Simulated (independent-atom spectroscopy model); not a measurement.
## Angle-resolved photoemission from 5.6 nm Sc on InP

Model calculation of the angle-resolved photoelectron peak ratio of a uniform film on a substrate, with effective attenuation lengths from TPP-2M inelastic mean free paths (nominal band gaps) corrected for elastic scattering by the single-scattering albedo, Dirac-Hartree-Slater cross sections, magic-angle geometry in the dipole approximation. Angles are from the surface normal. Film Sc (2.67 g/cm³) on InP (4.81 g/cm³), photon energy 1486.7 eV, peaks Sc 2p3/2 (film) and In 3d5/2 (substrate).

Attenuation lengths: 2.48 nm for the film peak in the film, 2.39 nm for the substrate peak in the film and 1.98 nm in the substrate.

The ratio is R = R∞·[1 − exp(−d/(L_f cos θ))]/exp(−d/(L_s cos θ)), with L_f and L_s the first two lengths and R∞ = 0.7110 the ratio of the bulk signals, which holds the third.

```csv
emission angle (°),film/substrate ratio
0,6.63
10,6.90
20,7.83
30,9.85
40,14.3
45,18.7
50,26.4
55,41.4
```
